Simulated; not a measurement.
Input:

Input:
```yaml
crystal:
  lattice:
    - [0.0, 3.0130861873, 3.0130861873]
    - [3.0130861873, 0.0, 3.0130861873]
    - [3.0130861873, 3.0130861873, 0.0]
  atoms:
    - { symbol: In, position: [0.75, 0.75, 0.75] }
    - { symbol: As, position: [0.0, 0.0, 0.0] }
kpoints:
  mp_grid: { grid: [12, 12, 12] }
basis: { xc_grid: 2 }
hamiltonian:
  xc: lda
  pseudopotentials: { paw: { folder: ./paw }, kind: paw }
scf:
  occupations: { method: gaussian, width: 0.05 }
relax:
  f_tol: 0.002
  max_steps: 60
  cell: { stress_tol: 0.008 }
output: { eigenvalues: true }
```

Output (shortened):

```
Pseudopotential: In, paw, valence charge 13
Pseudopotential: As, paw, valence charge 15
Functional definition: SPW92
Crystal: 2 atoms, lattice volume = 54.710 Å³
Basis set: ecut = 420 eV, 1067 PW (Γ), exchange–correlation on 60×60×60 points (8 copies of the dense FFT grid, shifted against one another)
Bands: 18, of which v1, the nominal top of the filled ones, is band 14 counted from 1 (13 counted from 0)
Symmetry: 24 space group operations
Space group: F-43m (ITA 216), of the structure as read, at distance tolerance 3.8e-5 Å
k-points: 72 of 1728 (time reversal used)
SCF iter   1: F=—  HF=-10231.429237 eV  |F-HF|=—  |Δ(HF+E_count)|=         —  Δρ=2.80e-2  dr2=3.81e-1  ethr=3.10e-3  ⟨swp⟩=6.0  Hψ=6448  notcnv=0
preconditioner: auto → none
SCF iter   2: F=—  HF=-10231.320482 eV  |F-HF|=—  |Δ(HF+E_count)|=   1.09e-1  Δρ=1.25e-2  dr2=6.36e-2  ethr=1.36e-3  ⟨swp⟩=2.0  Hψ=2159  notcnv=0
SCF iter   3: F=—  HF=-10231.305747 eV  |F-HF|=—  |Δ(HF+E_count)|=   1.47e-2  Δρ=2.54e-3  dr2=7.90e-3  ethr=2.27e-4  ⟨swp⟩=2.8  Hψ=2453  notcnv=0
SCF iter   4: F=—  HF=-10231.302344 eV  |F-HF|=—  |Δ(HF+E_count)|=   3.40e-3  Δρ=6.77e-4  dr2=1.19e-4  ethr=2.82e-5  ⟨swp⟩=2.0  Hψ=2592  notcnv=0
SCF iter   5: F=—  HF=-10231.302368 eV  |F-HF|=—  |Δ(HF+E_count)|=   2.42e-5  Δρ=1.79e-4  dr2=5.86e-6  ethr=4.27e-7  ⟨swp⟩=3.0  Hψ=2305  notcnv=0
SCF iter   6: F=—  HF=-10231.302373 eV  |F-HF|=—  |Δ(HF+E_count)|=   5.02e-6  Δρ=1.32e-5  dr2=3.96e-8  ethr=3.57e-10  ⟨swp⟩=3.7  Hψ=5758  notcnv=0
SCF iter   7: F=-10231.302373 eV  HF=-10231.302373 eV  |F-HF|=1.23e-8  |Δ(HF+E_count)|=   1.61e-8  Δρ=4.09e-6  dr2=8.13e-9  ethr=1.41e-10  ⟨swp⟩=4.8  Hψ=5457  notcnv=0
SCF 1 converged in 7 iterations: F = -10231.302373 eV  dr2 = 8.13e-9
relax step   1: F+E_penalty+E_count = -10231.30237333 eV  Δ(F+E_penalty+E_count) = +0.000e0 eV  max|allowed force component| = 9.714e-17 eV/Å  Δτ_max = 0.0000 Å  P = -0.012 GPa  Ω = 54.710 Å³  (7 SCF iters, dr2 threshold 1.00e-7 eV, accepted)
Crystal: 2 atoms, lattice volume = 54.695 Å³
iter 1 solved again at ethr=4.31e-10 eV; its pass at ethr=3.10e-3 eV (dr2=1.21e-7 eV) is discarded
SCF iter   1: F=—  HF=-10231.302376 eV  |F-HF|=—  |Δ(HF+E_count)|=         —  Δρ=1.07e-5  dr2=9.08e-8  ethr=4.31e-10  ⟨swp⟩=2.0  Hψ=7488  notcnv=0
preconditioner: auto → none
SCF iter   2: F=—  HF=-10231.302376 eV  |F-HF|=—  |Δ(HF+E_count)|=   2.74e-8  Δρ=4.11e-6  dr2=8.36e-9  ethr=3.24e-10  ⟨swp⟩=3.0  Hψ=2088  notcnv=0
SCF iter   3: F=—  HF=-10231.302376 eV  |F-HF|=—  |Δ(HF+E_count)|=   1.04e-9  Δρ=1.49e-6  dr2=1.26e-9  ethr=2.99e-11  ⟨swp⟩=2.0  Hψ=2293  notcnv=0
SCF iter   4: F=-10231.302376 eV  HF=-10231.302376 eV  |F-HF|=2.91e-11  |Δ(HF+E_count)|=  6.37e-11  Δρ=4.32e-7  dr2=7.49e-11  ethr=1.31e-12  ⟨swp⟩=4.9  Hψ=4515  notcnv=0
SCF 2 converged in 4 iterations: F = -10231.302376 eV  dr2 = 7.49e-11
relax step   2: F+E_penalty+E_count = -10231.30237582 eV  Δ(F+E_penalty+E_count) = -2.485e-6 eV  max|allowed force component| = 4.868e-17 eV/Å  Δτ_max = 0.0000 Å  P = +0.004 GPa  Ω = 54.695 Å³  energy of the carried Pulay correction = +2.108e-6 eV  (4 SCF …
Crystal: 2 atoms, lattice volume = 54.695 Å³
iter 1 solved again at ethr=1.18e-7 eV; its pass at ethr=3.10e-3 eV (dr2=3.30e-5 eV) is discarded
SCF iter   1: F=—  HF=-10231.302374 eV  |F-HF|=—  |Δ(HF+E_count)|=         —  Δρ=1.09e-6  dr2=5.85e-10  ethr=1.18e-7  ⟨swp⟩=3.1  Hψ=10006  notcnv=0
preconditioner: auto → none
SCF iter   2: F=—  HF=-10231.302372 eV  |F-HF|=—  |Δ(HF+E_count)|=   1.91e-6  Δρ=5.80e-7  dr2=3.40e-10  ethr=2.09e-12  ⟨swp⟩=3.2  Hψ=3334  notcnv=0
SCF iter   3: F=—  HF=-10231.302372 eV  |F-HF|=—  |Δ(HF+E_count)|=  1.27e-10  Δρ=2.94e-7  dr2=4.15e-11  ethr=1.21e-12  ⟨swp⟩=3.0  Hψ=2230  notcnv=0
SCF iter   4: F=—  HF=-10231.302372 eV  |F-HF|=—  |Δ(HF+E_count)|=  1.09e-11  Δρ=6.41e-8  dr2=1.75e-12  ethr=1.48e-13 (applied; sched 1.00e-12)  ⟨swp⟩=2.0  Hψ=2305  notcnv=0
SCF iter   5: F=-10231.302372 eV  HF=-10231.302372 eV  |F-HF|=3.64e-12  |Δ(HF+E_count)|=    0.00e0  Δρ=2.21e-8  dr2=2.79e-13  ethr=1.00e-12  ⟨swp⟩=4.8  Hψ=4720  notcnv=0
SCF 3 converged in 5 iterations: F = -10231.302372 eV  dr2 = 2.79e-13
relax step   3: F+E_penalty+E_count = -10231.30237180 eV  Δ(F+E_penalty+E_count) = +4.017e-6 eV  max|allowed force component| = 2.515e-17 eV/Å  Δτ_max = 0.0000 Å  P = +0.004 GPa  Ω = 54.695 Å³  stress off target by 4.05e-3 GPa  SCF on the basis re-selected at …
basis re-selected at this cell: Δ(F+E_penalty+E_count) = +4.017e-6 eV, ΔP =  0.000 GPa vs the last step
the relaxation is at rest under the 24 symmetry operations that the run kept from its start: a minimum is not shown …
SCF converged after 5 iterations
Stability not checked: this state was not tested for a lower state beside it, because too few of the mixer's solves of this state at the end of the SCF gave a …
Free energy (F): -10231.302372 eV
Harris-Foulkes:  -10231.302372 eV  (|F-HF|=3.64e-12)
Internal energy: -10231.302325 eV  (E = F + TS)
E sigma→0 (E₀):  -10231.302348 eV
Entropy (-TS):   -0.000047 eV (-0.023 meV/atom)
Fermi energy:    7.516308 eV
--- Per-component energies (eV) ---
  E_band       = -323.878564
  E_kinetic    = 318.615185
  E_local      = -3471.844587  (includes V_loc(G=0)·N_el)
  E_nonlocal   = -59.464181
  E_hartree    = 1725.437296
  E_xc         = -212.398603
  E_vxc        = -164.761144  (∫ρ·V_xc dr)
  E_paw        = -6001.858252  (= ΣΔE_a)
  E_vpaw       = -397.298507  (= ΣTr[D̂ρ^β])
  E_aug_tail   = 0.000082  (compensation charges beyond the density's cutoff)
  E_ewald      = -2532.149029
  E_core_change = 2.359764  (= ΣΔE_core)
  E_smearing   = -0.000047  (= −TS)
  E_closure    = 0.000000  (closes the sum)
  Σ components = -10231.302372   (vs F -10231.302372, Δ=0.00e0)
  [band-id]    e_kinetic+e_local+e_nonlocal+2·e_hartree+e_vxc+e_vpaw+e_augmentation_tail = -323.878559   (vs E_band -323.878564, Δ=5.10e-6)
--- Forces (eV/Å), atoms counted from 1 ---
  atom   1  In     0.00000000     0.00000000     0.00000000
  atom   2  As     0.00000000     0.00000000     0.00000000
  max |Σ_I F_I| component: 4.22e-17 eV/Å
--- Stress (GPa, compression-positive) ---
        0.004055       0.000000       0.000000
        0.000000       0.004055       0.000000
        0.000000       0.000000       0.004055
  P = ⅓ Tr σ = 0.0041 GPa (0.041 kbar)
--- Band table (eV; the first three rows and the last of 72) ---
  k-point 0: bands = ["-27.6728", "-27.6728", "-27.6728", "-27.6647", "-27.6647", "-6.8635", "-6.8635", "-6.8635", "-6.7306", "-6.7306", "-4.5064", "7.1142", "7.5005", "7.5005", "7.5005", "11.3410", "11.3410", "11.3410"]
  k-point 1: bands = ["-27.6728", "-27.6728", "-27.6728", "-27.6647", "-27.6647", "-6.8740", "-6.8606", "-6.8606", "-6.7308", "-6.7308", "-4.4318", "6.1315", "7.4060", "7.4060", "8.2228", "11.3636", "11.4790", "11.4790"]
  k-point 2: bands = ["-27.6728", "-27.6728", "-27.6728", "-27.6647", "-27.6647", "-6.9015", "-6.8532", "-6.8532", "-6.7307", "-6.7307", "-4.2164", "4.8985", "7.1772", "7.1772", "8.6253", "11.7296", "11.7933", "11.7933"]
  k-point 71: bands = ["-27.6728", "-27.6728", "-27.6723", "-27.6647", "-27.6644", "-7.0375", "-6.8107", "-6.7853", "-6.7475", "-6.7225", "-2.3901", "1.6738", "4.4778", "4.5515", "11.6618", "11.7184", "12.3992", "13.4876"]
--- Relaxed structure (2 steps of the walk, 2 accepted, 1 SCFs on fresh bases) ---
  F+E_penalty+E_count = -10231.30237180 eV   max|allowed force component| = 2.515e-17 eV/Å   (the final SCF, on the basis selected at the relaxed cell)
  cell:  # Å, volume = 54.6950 Å³
    - [0.0, 3.0128158157221816, 3.0128158157221816]
    - [3.0128158157221816, 0.0, 3.0128158157221816]
    - [3.0128158157221816, 3.0128158157221816, 0.0]
  atoms:
    - { symbol: In, position: [0.75, 0.75, 0.75] }
    - { symbol: As, position: [0.0, 0.0, 0.0] }
```

Cost: very roughly 12 core-seconds on shared cores.

Symmetry was held in the LDA relaxation. Spin–orbit coupling is left out wherever it is not named.

Potentials: the earlier of the program's two PAW sets. The files were generated under PBE; for other functionals the program regenerates the frozen cores, and for LDA and PBEsol the local potential too.

The program is a plane-wave DFT code.
